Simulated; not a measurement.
Input file for the program:

Input:
```yaml
crystal:
  lattice:
    - [0.0, 2.2739359656, 2.2739359656]
    - [2.2739359656, 0.0, 2.2739359656]
    - [2.2739359656, 2.2739359656, 0.0]
  atoms:
    - { symbol: Hf, position: [0.0, 0.0, 0.0] }
    - { symbol: N, position: [0.5, 0.5, 0.5] }
kpoints:
  mp_grid: { grid: [15, 15, 15] }
basis: { xc_grid: 2 }
hamiltonian:
  xc: pbe
  pseudopotentials: { paw: { folder: ./paw }, kind: paw }
scf:
  occupations: { method: gaussian, width: 0.05 }
relax:
  f_tol: 0.01
  max_steps: 60
  cell: { stress_tol: 0.03 }
output: { eigenvalues: true }
```

Output (shortened):

```
Pseudopotential: Hf, paw, valence charge 26
Pseudopotential: N, paw, valence charge 5
Functional definition: PBE
Crystal: 2 atoms, lattice volume = 23.516 Å³
Basis set: ecut = 420 eV, 459 PW (Γ), exchange–correlation on 48×48×48 points (8 copies of the dense FFT grid, shifted against one another)
Bands: 20, of which v1, the nominal top of the filled ones, is band 16 counted from 1 (15 counted from 0)
Symmetry: 48 space group operations
Space group: Fm-3m (ITA 225), of the structure as read, at distance tolerance 2.9e-5 Å
k-points: 120 of 3375
SCF iter   1: F=—  HF=-16109.575502 eV  |F-HF|=—  |Δ(HF+E_count)|=         —  Δρ=4.88e-2  dr2=3.69e-1  ethr=3.10e-3  ⟨swp⟩=5.2  Hψ=10692  notcnv=0
preconditioner: auto → Kerker (q_TF=auto, 2.857 Å⁻¹)
SCF iter   2: F=—  HF=-16109.534653 eV  |F-HF|=—  |Δ(HF+E_count)|=   4.08e-2  Δρ=2.91e-2  dr2=9.06e-2  ethr=1.19e-3  ⟨swp⟩=2.1  Hψ=3850  notcnv=0  defer=49
SCF iter   3: F=—  HF=-16109.531182 eV  |F-HF|=—  |Δ(HF+E_count)|=   3.47e-3  Δρ=8.36e-3  dr2=1.23e-2  ethr=2.92e-4  ⟨swp⟩=2.0  Hψ=2884  notcnv=0  defer=50
SCF iter   4: F=—  HF=-16109.530346 eV  |F-HF|=—  |Δ(HF+E_count)|=   8.36e-4  Δρ=1.59e-3  dr2=3.39e-4  ethr=3.97e-5  ⟨swp⟩=2.0  Hψ=2654  notcnv=0  defer=50
SCF iter   5: F=—  HF=-16109.530639 eV  |F-HF|=—  |Δ(HF+E_count)|=   2.93e-4  Δρ=1.07e-3  dr2=1.69e-4  ethr=1.09e-6  ⟨swp⟩=2.6  Hψ=4558  notcnv=0  defer=50
SCF iter   6: F=—  HF=-16109.530419 eV  |F-HF|=—  |Δ(HF+E_count)|=   2.20e-4  Δρ=2.09e-4  dr2=6.61e-6  ethr=5.44e-7  ⟨swp⟩=2.7  Hψ=4433  notcnv=0  defer=50
SCF iter   7: F=—  HF=-16109.530420 eV  |F-HF|=—  |Δ(HF+E_count)|=   8.47e-7  Δρ=4.70e-5  dr2=4.30e-7  ethr=2.13e-8  ⟨swp⟩=2.6  Hψ=4393  notcnv=0  defer=50
SCF iter   8: F=-16109.530420 eV  HF=-16109.530420 eV  |F-HF|=3.54e-8  |Δ(HF+E_count)|=   8.19e-8  Δρ=1.47e-5  dr2=4.12e-8  ethr=3.23e-10  ⟨swp⟩=8.5  Hψ=13132  notcnv=0
SCF 1 converged in 8 iterations: F = -16109.530420 eV  dr2 = 4.12e-8
relax step   1: F+E_penalty+E_count = -16109.53042031 eV  Δ(F+E_penalty+E_count) = +0.000e0 eV  max|allowed force component| = 0.0 eV/Å  Δτ_max = 0.0000 Å  P = +0.003 GPa  Ω = 23.516 Å³  (8 SCF iters, dr2 threshold 1.00e-7 eV, accepted)
Crystal: 2 atoms, lattice volume = 23.516 Å³
iter 1 solved again at ethr=5.15e-9 eV; its pass at ethr=3.10e-3 eV (dr2=1.60e-6 eV) is discarded
SCF iter   1: F=—  HF=-16109.530423 eV  |F-HF|=—  |Δ(HF+E_count)|=         —  Δρ=1.46e-5  dr2=4.02e-8  ethr=5.15e-9  ⟨swp⟩=5.2  Hψ=21546  notcnv=0
preconditioner: auto → none
SCF iter   2: F=—  HF=-16109.530420 eV  |F-HF|=—  |Δ(HF+E_count)|=   2.43e-6  Δρ=6.76e-6  dr2=1.09e-8  ethr=1.30e-10  ⟨swp⟩=2.8  Hψ=4469  notcnv=0
SCF iter   3: F=—  HF=-16109.530420 eV  |F-HF|=—  |Δ(HF+E_count)|=   2.05e-9  Δρ=4.44e-6  dr2=2.47e-9  ethr=3.50e-11  ⟨swp⟩=2.1  Hψ=4248  notcnv=0
SCF iter   4: F=—  HF=-16109.530420 eV  |F-HF|=—  |Δ(HF+E_count)|=   1.71e-9  Δρ=2.42e-7  dr2=1.24e-11  ethr=7.96e-12  ⟨swp⟩=2.4  Hψ=3979  notcnv=0
iter 5 did not close the SCF: its close was put off for the readings that it lacked (scf_convergence_deferred on its scf_iter line)
SCF iter   5: F=-16109.530420 eV  HF=-16109.530420 eV  |F-HF|=0.00e0  |Δ(HF+E_count)|=  9.46e-11  Δρ=2.62e-8  dr2=4.64e-14  ethr=1.00e-12  ⟨swp⟩=2.5  Hψ=3856  notcnv=0
SCF iter   6: F=-16109.530420 eV  HF=-16109.530420 eV  |F-HF|=1.82e-12  |Δ(HF+E_count)|=  3.64e-12  Δρ=9.50e-9  dr2=1.02e-14  ethr=1.00e-12  ⟨swp⟩=5.8  Hψ=12906  notcnv=0
SCF 2 converged in 6 iterations: F = -16109.530420 eV  dr2 = 1.02e-14
relax step   2: F+E_penalty+E_count = -16109.53042034 eV  Δ(F+E_penalty+E_count) = -3.164e-8 eV  max|allowed force component| = 0.0 eV/Å  Δτ_max = 0.0000 Å  P = +0.003 GPa  Ω = 23.516 Å³  stress off target by 2.75e-3 GPa  SCF on the basis re-selected at this …
basis re-selected at this cell: Δ(F+E_penalty+E_count) = -3.164e-8 eV, ΔP = +0.000 GPa vs the last step
the relaxation is at rest under the 48 symmetry operations that the run kept from its start: a minimum is not shown …
SCF converged after 6 iterations
Free energy (F): -16109.530420 eV
Harris-Foulkes:  -16109.530420 eV  (|F-HF|=1.82e-12)
Internal energy: -16109.529798 eV  (E = F + TS)
E sigma→0 (E₀):  -16109.530109 eV
Entropy (-TS):   -0.000622 eV (-0.311 meV/atom)
Fermi energy:    21.776637 eV
--- Per-component energies (eV) ---
  E_band       = 114.769987
  E_kinetic    = 537.903026
  E_local      = -6000.331969  (includes V_loc(G=0)·N_el)
  E_nonlocal   = 95.793034
  E_hartree    = 2947.061029
  E_xc         = -327.013499
  E_vxc        = -331.779513  (∫ρ·V_xc dr)
  E_paw        = -7826.270208  (= ΣΔE_a)
  E_vpaw       = -80.937597  (= ΣTr[D̂ρ^β])
  E_aug_tail   = 0.000942  (compensation charges beyond the density's cutoff)
  E_ewald      = -5536.672154
  E_smearing   = -0.000622  (= −TS)
  E_closure    = 0.000000  (closes the sum)
  Σ components = -16109.530420   (vs F -16109.530420, Δ=0.00e0)
  [band-id]    e_kinetic+e_local+e_nonlocal+2·e_hartree+e_vxc+e_vpaw+e_augmentation_tail = 114.769981   (vs E_band 114.769987, Δ=-6.11e-6)
--- Forces (eV/Å), atoms counted from 1 ---
  atom   1  Hf     0.00000000     0.00000000     0.00000000
  atom   2  N      0.00000000     0.00000000     0.00000000
  max |Σ_I F_I| component: 0.0 eV/Å
--- Stress (GPa, compression-positive) ---
        0.002747       0.000000       0.000000
        0.000000       0.002747       0.000000
        0.000000       0.000000       0.002747
  P = ⅓ Tr σ = 0.0027 GPa (0.027 kbar)
--- Band table (eV; the first three rows and the last of 120) ---
  k-point 0: bands = ["-41.0829", "-9.4670", "-9.4670", "-9.4670", "4.3326", "8.9985", "8.9985", "8.9985", "9.0272", "9.1207", "9.1207", "9.1207", "18.8218", "18.8218", "18.8218", "21.3947", "21.3947", "21.3947", "23.3201", "23.6565"]
  k-point 1: bands = ["-41.0805", "-9.5092", "-9.4705", "-9.4705", "4.4289", "8.9996", "9.0020", "9.0020", "9.0293", "9.1177", "9.1177", "9.1208", "18.3620", "18.5563", "18.5563", "21.5221", "21.5459", "21.5459", "23.6552", "23.9936"]
  k-point 2: bands = ["-41.0737", "-9.6266", "-9.4805", "-9.4805", "4.7034", "9.0043", "9.0121", "9.0121", "9.0356", "9.1094", "9.1094", "9.1211", "17.3677", "17.9566", "17.9566", "21.7314", "21.9386", "21.9386", "24.4825", "24.8557"]
  k-point 119: bands = ["-41.0094", "-10.0039", "-9.9757", "-9.7722", "5.9570", "9.0440", "9.0566", "9.0581", "9.0766", "9.0789", "9.0997", "9.1411", "15.5898", "16.2601", "16.3507", "22.4937", "23.2513", "27.0528", "27.1217", "27.8020"]
--- Relaxed structure (1 steps of the walk, 1 accepted, 1 SCFs on fresh bases) ---
  F+E_penalty+E_count = -16109.53042034 eV   max|allowed force component| = 0.0 eV/Å   (the final SCF, on the basis selected at the relaxed cell)
  cell:  # Å, volume = 23.5161 Å³
    - [0.0, 2.2739359656, 2.2739359656]
    - [2.2739359656, 0.0, 2.2739359656]
    - [2.2739359656, 2.2739359656, 0.0]
  atoms:
    - { symbol: Hf, position: [0.0, 0.0, 0.0] }
    - { symbol: N, position: [0.5, 0.5, 0.5] }
```

Cost: roughly 14 core-seconds on shared cores.

The PBE relaxation kept the symmetry of its start. The run is not spin-polarised. Spin–orbit coupling is left out wherever it is not named.

Potentials: the earlier of the program's two PAW sets.

The program is a plane-wave DFT code.
